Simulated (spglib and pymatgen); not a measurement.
```
CELL_PARAMETERS angstrom
      3.88439     0.00000     0.00000
     -1.94219     3.36398     0.00000
      0.00000     0.00000     4.91773
ATOMIC_POSITIONS crystal
  Ca 0.00000 0.00000 0.00000
  Si 0.66667 0.33333 0.58437
  Si 0.33333 0.66667 0.41563
```

Convert this structure to an XYZ file.


```xyz
3
Lattice="3.8844 0.0000 0.0000 -1.9422 3.3640 0.0000 0.0000 0.0000 4.9177" Properties=species:S:1:pos:R:3 pbc="T T T"
Ca     0.0000     0.0000     0.0000
Si     1.9422     1.1213     2.8738
Si     0.0000     2.2427     2.0440
```

Coordinates from mp-8372 of the Materials Project (computed, not measured). Analysis: spglib and pymatgen, 0.01 Å.
